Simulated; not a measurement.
Notes on PC

```
C P
1.0
     0.00000    2.30419    2.30419
     2.30419    0.00000    2.30419
     2.30419    2.30419    0.00000
C P
1 1
Direct
  0.00000 0.00000 0.00000
  0.50000 0.50000 0.50000
```

The numbers come from plane-wave PAW DFT: r2SCAN, no spin polarisation, 500 eV, 13×13×13 Γ-centred k points, fermi-dirac occupations (width 0.1 eV). Nothing was relaxed.

**Question.** Are the atoms at rest?

**Answer.** The forces vanish by the symmetry of the sites.

**Question.** What does the stress say?

**Answer.** The pressure is -34.2 GPa (compression positive), so with the atoms held at these fractions the cell would first shrink.

**Question.** What happens at the Fermi level?

**Answer.** It is a metal, with about 0.55 states/eV a cell as the mean within 0.25 eV of the Fermi level, mostly C p (40 %), P p (36 %) and P s (15 %).

**Question.** Is it stable against the elements?

**Answer.** 1.78 eV an atom against the elements' usual phases (free molecules for gases, crystals otherwise, with no correction for O₂ or N₂), so at this geometry it isn't bound against them. Relaxing would lower it.

Origin: a known structure type with other elements, at an estimated volume, so it need not be a known compound. Caveats: atoms or cell far from equilibrium.

Run time: the run behind this (2 atoms in its input) took 13 s of wall time on one thread (processor not recorded). The program was a development build.
